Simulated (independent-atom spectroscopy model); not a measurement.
# Angle-resolved photoemission from 2.5 nm Ga₂O₃ on Si

Simulated: angle-resolved photoelectron peak ratio of a uniform film on a substrate, with effective attenuation lengths from TPP-2M inelastic mean free paths (nominal band gaps) corrected for elastic scattering by the single-scattering albedo, Dirac-Hartree-Slater cross sections, magic-angle geometry in the dipole approximation. Angles are from the surface normal. Film Ga₂O₃ (5.64 g/cm³) on Si (2.33 g/cm³), photon energy 1486.7 eV, peaks Ga 2p3/2 (film) and Si 2s (substrate).

Attenuation lengths: 0.726 nm for the film peak in the film, 2.06 nm for the substrate peak in the film and 2.75 nm in the substrate.

The ratio is R = R∞·[1 − exp(−d/(L_f cos θ))]/exp(−d/(L_s cos θ)), with L_f and L_s the first two lengths and R∞ = 4.270 the ratio of the bulk signals, which holds the third.

```
emission angle (°)  film/substrate ratio
                 0                  13.9
                10                  14.2
                20                  15.2
                30                  17.0
                40                  20.6
                45                  23.6
                50                  28.1
                55                  35.4
```
